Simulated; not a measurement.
Input file for the program:

Input:
```yaml
crystal:
  lattice:
    - [5.3718587482, 0.0, 0.0]
    - [0.0, 3.9101686826, 0.0]
    - [0.0, 0.0, 8.204091982]
  atoms:
    - { symbol: Te, position: [0.7598309333, 0.25, 0.9316348905] }
    - { symbol: Te, position: [0.2401690667, 0.75, 0.0683651095] }
    - { symbol: Te, position: [0.7401690667, 0.75, 0.4316348905] }
    - { symbol: Te, position: [0.2598309333, 0.25, 0.5683651095] }
    - { symbol: O, position: [0.6163398402, 0.25, 0.4861829132] }
    - { symbol: O, position: [0.3836601598, 0.75, 0.5138170868] }
    - { symbol: O, position: [0.8836601598, 0.75, -0.0138170868] }
    - { symbol: O, position: [0.1163398402, 0.25, 1.0138170868] }
    - { symbol: O, position: [0.5831692231, 0.25, 0.1235563695] }
    - { symbol: O, position: [0.4168307769, 0.75, 0.8764436305] }
    - { symbol: O, position: [0.9168307769, 0.75, 0.6235563695] }
    - { symbol: O, position: [0.0831692231, 0.25, 0.3764436305] }
kpoints:
  mp_grid: { grid: [6, 9, 4] }
hamiltonian:
  xc: r2scan
  dispersion: d4
  pseudopotentials: { kind: paw }
scf:
  occupations: { method: gaussian, width: 0.02 }
relax:
  f_tol: 0.005
  max_steps: 80
  cell: { stress_tol: 0.01 }
output:
  eigenvalues: true
```

Output (shortened):

```
Pseudopotential: Te, paw, valence charge 16
Pseudopotential: O, paw, valence charge 6
Functional definition: r2SCAN
Crystal: 12 atoms, lattice volume = 172.326 Å³
Basis set: ecut = 500 eV, 4365 PW (Γ), exchange–correlation on 160×120×240 points (64 copies of the dense FFT grid, shifted against one another)
Bands: 68, of which v1, the nominal top of the filled ones, is band 56 counted from 1 (55 counted from 0)
Symmetry: 8 space group operations
Space group: Pnma (ITA 62), of the structure as read, at distance tolerance 5.6e-5 Å
k-points: 60 of 216
SCF iter   1: F=—  HF=-32519.952022 eV  |F-HF|=—  |Δ(HF+E_count)|=         —  Δρ=9.41e-3  dr2=1.76e-1  dr2_τ=5.88e-1  ethr=1.77e-3  ⟨swp⟩=6.1  Hψ=16559  notcnv=0
preconditioner: auto → Resta (q_TF=auto, 2.539 Å⁻¹)
SCF iter   2: F=—  HF=-32520.172620 eV  |F-HF|=—  |Δ(HF+E_count)|=   2.21e-1  Δρ=5.50e-3  dr2=3.15e-2  dr2_τ=4.24e-3  ethr=1.57e-4  ⟨swp⟩=3.0  Hψ=7563  notcnv=0  defer=366
SCF iter   3: F=—  HF=-32520.172283 eV  |F-HF|=—  |Δ(HF+E_count)|=   3.37e-4  Δρ=2.09e-3  dr2=6.56e-3  dr2_τ=7.19e-4  ethr=2.81e-5  ⟨swp⟩=2.5  Hψ=5738  notcnv=0  defer=366
SCF iter   4: F=—  HF=-32520.171999 eV  |F-HF|=—  |Δ(HF+E_count)|=   2.84e-4  Δρ=7.53e-4  dr2=7.33e-4  dr2_τ=1.75e-4  ethr=5.85e-6  ⟨swp⟩=2.0  Hψ=5827  notcnv=0  defer=366
SCF iter   5: F=—  HF=-32520.171937 eV  |F-HF|=—  |Δ(HF+E_count)|=   6.21e-5  Δρ=1.90e-4  dr2=3.98e-5  dr2_τ=4.28e-6  ethr=6.55e-7  ⟨swp⟩=2.0  Hψ=5738  notcnv=0  defer=366
SCF iter   6: F=—  HF=-32520.171886 eV  |F-HF|=—  |Δ(HF+E_count)|=   5.08e-5  Δρ=5.90e-5  dr2=4.69e-6  dr2_τ=4.44e-7  ethr=3.56e-8  ⟨swp⟩=2.0  Hψ=5751  notcnv=0  defer=366
SCF iter   7: F=—  HF=-32520.171888 eV  |F-HF|=—  |Δ(HF+E_count)|=   1.91e-6  Δρ=1.38e-5  dr2=3.83e-7  dr2_τ=2.29e-8  ethr=4.18e-9  ⟨swp⟩=2.0  Hψ=5874  notcnv=0  defer=366
SCF iter   8: F=-32520.171888 eV  HF=-32520.171888 eV  |F-HF|=7.01e-9  |Δ(HF+E_count)|=  7.42e-10  Δρ=3.02e-6  dr2=1.26e-8  dr2_τ=1.31e-9  ethr=8.93e-11  ⟨swp⟩=11.0  Hψ=19354  notcnv=0
SCF 1 converged in 8 iterations: F = -32520.171888 eV  dr2 = 1.26e-8
relax step   1: F+E_penalty+E_count = -32520.17188770 eV  Δ(F+E_penalty+E_count) = +0.000e0 eV  max|allowed force component| = 1.074e-3 eV/Å  Δτ_max = 0.0000 Å  P = -0.001 GPa  Ω = 172.326 Å³  (8 SCF iters, dr2 threshold 1.00e-7 eV, accepted)
Crystal: 12 atoms, lattice volume = 172.326 Å³
iter 1 solved again at ethr=2.17e-7 eV; its pass at ethr=3.10e-3 eV (dr2=2.43e-4 eV) is discarded
SCF iter   1: F=—  HF=-32520.171963 eV  |F-HF|=—  |Δ(HF+E_count)|=         —  Δρ=2.91e-6  dr2=1.16e-8  dr2_τ=1.42e-9  ethr=2.17e-7  ⟨swp⟩=3.6  Hψ=28331  notcnv=0
preconditioner: auto → Resta (q_TF=auto, 2.539 Å⁻¹)
SCF iter   2: F=—  HF=-32520.171888 eV  |F-HF|=—  |Δ(HF+E_count)|=   7.54e-5  Δρ=2.08e-6  dr2=6.22e-9  dr2_τ=8.12e-10  ethr=1.03e-11  ⟨swp⟩=3.7  Hψ=11015  notcnv=0
SCF iter   3: F=—  HF=-32520.171888 eV  |F-HF|=—  |Δ(HF+E_count)|=   3.17e-9  Δρ=1.00e-6  dr2=1.83e-9  dr2_τ=1.67e-10  ethr=5.56e-12  ⟨swp⟩=2.1  Hψ=5482  notcnv=0
SCF iter   4: F=—  HF=-32520.171888 eV  |F-HF|=—  |Δ(HF+E_count)|=   1.02e-9  Δρ=3.63e-7  dr2=1.86e-10  dr2_τ=4.83e-11  ethr=1.64e-12  ⟨swp⟩=2.0  Hψ=5899  notcnv=0
SCF iter   5: F=—  HF=-32520.171888 eV  |F-HF|=—  |Δ(HF+E_count)|=  9.09e-11  Δρ=2.00e-7  dr2=4.83e-11  dr2_τ=1.19e-11  ethr=1.00e-12  ⟨swp⟩=1.0  Hψ=4080  notcnv=0
SCF iter   6: F=—  HF=-32520.171888 eV  |F-HF|=—  |Δ(HF+E_count)|=  3.64e-12  Δρ=9.02e-8  dr2=9.74e-12  dr2_τ=2.02e-12  ethr=1.00e-12  ⟨swp⟩=1.0  Hψ=4080  notcnv=0
SCF iter   7: F=-32520.171888 eV  HF=-32520.171888 eV  |F-HF|=3.64e-12  |Δ(HF+E_count)|=    0.00e0  Δρ=3.00e-8  dr2=1.18e-12  dr2_τ=1.96e-13  ethr=1.00e-12  ⟨swp⟩=5.1  Hψ=14889  notcnv=0
SCF 2 converged in 7 iterations: F = -32520.171888 eV  dr2 = 1.18e-12
relax step   2: F+E_penalty+E_count = -32520.17188770 eV  Δ(F+E_penalty+E_count) = -2.445e-9 eV  max|allowed force component| = 1.075e-3 eV/Å  Δτ_max = 0.0000 Å  P = -0.001 GPa  Ω = 172.326 Å³  stress off target by 4.47e-3 GPa  SCF on the basis re-selected at …
basis re-selected at this cell: Δ(F+E_penalty+E_count) = -2.445e-9 eV, ΔP = +0.000 GPa vs the last step
the relaxation is at rest under the 8 symmetry operations that the run kept from its start: a minimum is not shown …
SCF converged after 7 iterations
Free energy (F): -32520.171888 eV
Harris-Foulkes:  -32520.171888 eV  (|F-HF|=3.64e-12)
Internal energy: -32520.171888 eV  (E = F + TS)
E sigma→0 (E₀):  -32520.171888 eV
Fermi energy:    9.545166 eV
--- Per-component energies (eV) ---
  E_band       = -1146.091934
  E_kinetic    = 2138.302082
  E_local      = -7803.977889  (includes V_loc(G=0)·N_el)
  E_nonlocal   = -862.141641
  E_hartree    = 4227.471474
  E_xc         = -1046.595831
  E_vxc        = -1291.622722  (∫ρ·V_xc dr)
  E_paw        = -20028.323004  (= ΣΔE_a)
  E_vpaw       = -1863.607278  (= ΣTr[D̂ρ^β])
  E_aug_tail   = 0.007986  (compensation charges beyond the density's cutoff)
  E_vtau       = 82.004613  (kinetic-family band-sum trace: ∫τ·v_τ [+ j·A + Jᵃ·Aᵃ] dr)
  E_ewald      = -9144.559512
  E_disp       = -1.239447  (pairwise vdW)
  E_core_change = 0.883895  (= ΣΔE_core)
  E_smearing   =  0.000000  (= −TS)
  E_closure    = 0.000000  (closes the sum)
  Σ components = -32520.171888   (vs F -32520.171888, Δ=0.00e0)
  [band-id]    e_kinetic+e_local+e_nonlocal+2·e_hartree+e_vxc+e_vpaw+e_augmentation_tail+e_vtau = -1146.091902   (vs E_band -1146.091934, Δ=3.15e-5)
--- Forces (eV/Å), atoms counted from 1 ---
  atom   1  Te    -0.00039811     0.00000000     0.00107455
  atom   2  Te     0.00039811     0.00000000    -0.00107455
  atom   3  Te     0.00039811     0.00000000     0.00107455
  atom   4  Te    -0.00039811     0.00000000    -0.00107455
  atom   5  O     -0.00002733     0.00000000    -0.00043225
  atom   6  O      0.00002733     0.00000000     0.00043225
  atom   7  O      0.00002733     0.00000000    -0.00043225
  atom   8  O     -0.00002733     0.00000000     0.00043225
  atom   9  O      0.00090058     0.00000000    -0.00000774
  atom  10  O     -0.00090058     0.00000000     0.00000774
  atom  11  O     -0.00090058     0.00000000    -0.00000774
  atom  12  O      0.00090058     0.00000000     0.00000774
  max |Σ_I F_I| component: 3.04e-18 eV/Å
--- Stress (GPa, compression-positive) ---
       -0.004033       0.000000       0.000000
        0.000000       0.004468       0.000000
        0.000000       0.000000      -0.002315
  P = ⅓ Tr σ = -0.0006 GPa (-0.006 kbar)
--- Band table (eV; the first three rows and the last of 60) ---
  k-point 0: bands = ["-30.2617", "-30.2611", "-30.2409", "-30.2406", "-30.2352", "-30.2347", "-30.2104", "-30.2102", "-30.1013", "-30.0999", "-30.0889", "-30.0862", "-30.0477", "-30.0475", "-30.0466", "-30.0458", "-29.9887", "-29.9884", "-29.9866", …
  k-point 1: bands = ["-30.2616", "-30.2612", "-30.2408", "-30.2406", "-30.2351", "-30.2348", "-30.2104", "-30.2102", "-30.1011", "-30.1001", "-30.0885", "-30.0866", "-30.0477", "-30.0476", "-30.0465", "-30.0459", "-29.9887", "-29.9885", "-29.9864", …
  k-point 2: bands = ["-30.2614", "-30.2614", "-30.2407", "-30.2407", "-30.2349", "-30.2349", "-30.2103", "-30.2103", "-30.1007", "-30.1007", "-30.0875", "-30.0875", "-30.0476", "-30.0476", "-30.0462", "-30.0462", "-29.9886", "-29.9886", "-29.9859", …
  k-point 59: bands = ["-30.2463", "-30.2463", "-30.2415", "-30.2415", "-30.2236", "-30.2236", "-30.2217", "-30.2217", "-30.0945", "-30.0945", "-30.0908", "-30.0908", "-30.0490", "-30.0490", "-30.0485", "-30.0485", "-29.9859", "-29.9859", "-29.9850", …
--- Relaxed structure (1 steps of the walk, 1 accepted, 1 SCFs on fresh bases) ---
  F+E_penalty+E_count = -32520.17188770 eV   max|allowed force component| = 1.075e-3 eV/Å   (the final SCF, on the basis selected at the relaxed cell)
  cell:  # Å, volume = 172.3259 Å³
    - [5.3718587482, 0.0, 0.0]
    - [0.0, 3.9101686826, 0.0]
    - [0.0, 0.0, 8.204091982]
  atoms:
    - { symbol: Te, position: [0.7598309333000001, 0.25, 0.9316348905000003] }
    - { symbol: Te, position: [0.24016906670000004, 0.75, 0.06836510950000001] }
    - { symbol: Te, position: [0.7401690667000002, 0.75, 0.4316348905000001] }
    - { symbol: Te, position: [0.2598309333, 0.25, 0.5683651095000001] }
    - { symbol: O, position: [0.6163398402000001, 0.25, 0.4861829132000001] }
    - { symbol: O, position: [0.38366015980000007, 0.75, 0.5138170868000002] }
    - { symbol: O, position: [0.8836601598000001, 0.75, -0.013817086800000003] }
    - { symbol: O, position: [0.11633984020000003, 0.25, 1.0138170868000003] }
    - { symbol: O, position: [0.5831692231000001, 0.25, 0.12355636950000004] }
    - { symbol: O, position: [0.41683077690000003, 0.75, 0.8764436305000002] }
    - { symbol: O, position: [0.9168307769000001, 0.75, 0.6235563695000003] }
    - { symbol: O, position: [0.08316922310000001, 0.25, 0.37644363050000007] }
```

Cost: very roughly 2.6 core-minutes on shared cores.

Bulk TeO2, space group Pnma, from an entry of the Materials Project (measured or hypothetical); whether this phase is the ambient one was not checked. Symmetry was held in the r²SCAN+D4 relaxation; its stability against distortions is not shown here. Scalar-relativistic: spin–orbit coupling is off unless named, which matters more the heavier the elements.

Potentials: the later of the program's two PAW sets.

The program is a plane-wave DFT code.
